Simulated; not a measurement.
# Data sheet: Yb (DFT)

Yb:
Space group I4₁/amd, origin choice 1 (No. 141); a = b = 6.421 Å, c = 3.436 Å, α = β = γ = 90.00°

```tsv
atom	site	symmetry	x	y	z
Yb	4a	-4m2	0.0000	0.0000	0.0000
```
(The calculation used a cell of 2 atoms; values per cell refer to that cell.)

Space group I4_1/amd (No. 141), β-Sn type; conventional cell a = 6.421 Å, b = 6.421 Å, c = 3.436 Å, α = 90.00°, β = 90.00°, γ = 90.00°.

Method: PBE in a plane-wave PAW code. Structure relaxed to zero pressure with the same functional. Other levels are named where they apply.

### Cell and energy

```
Property              Value
---------------  ----------
Volume per atom    35.41 Å³
Density          8.12 g/cm³
```

### Electronic structure

```
Quantity                                                                   Result
------------------------------------  -------------------------------------------
Electronic character                                            metallic (no gap)
Density of states at the Fermi level  1.1 states/eV per atom (mean over ±0.08 eV)
Gap with spin–orbit coupling                                      none (metallic)
```

### Magnetism

```
Item                                               Value
--------------  ----------------------------------------
Magnetic order  non-magnetic (starting moments vanished)
```

### Mechanics

```
Item                                  Result
----------------------------------  --------
Bulk modulus (Birch–Murnaghan fit)  14.5 GPa
Pressure derivative B′                   5.0
```

### Phonons

```
Quantity                                                 Value
-----------------------------  -------------------------------
Highest zone-centre frequency                         12.5 meV
Zone-centre stability          unstable, softest mode 18i cm⁻¹
```

A made-up cell: these elements were put on the sites of a structure type; neither database checked (COD, Materials Project) lists it. It is not the phase usual at ambient conditions (space group No. 225). The PBE relaxation kept the symmetry of its start; of distortions, only those at the zone centre were tested, and one mode there is weakly imaginary. The workflow began spin-polarised and lost its moments. The 4f shell is in the valence. No Hubbard U is applied. As this level gives no gap, phonon frequencies hold no LO–TO term and depend on the k-mesh and smearing (Fermi–Dirac, 0.1 eV here). Axis ratios of metals converge slowly with the k-mesh, so a and c are less sure than the volume. Scalar-relativistic: spin–orbit coupling is off unless named, which matters more the heavier the elements.

Potentials: the later of the program's two PAW sets.
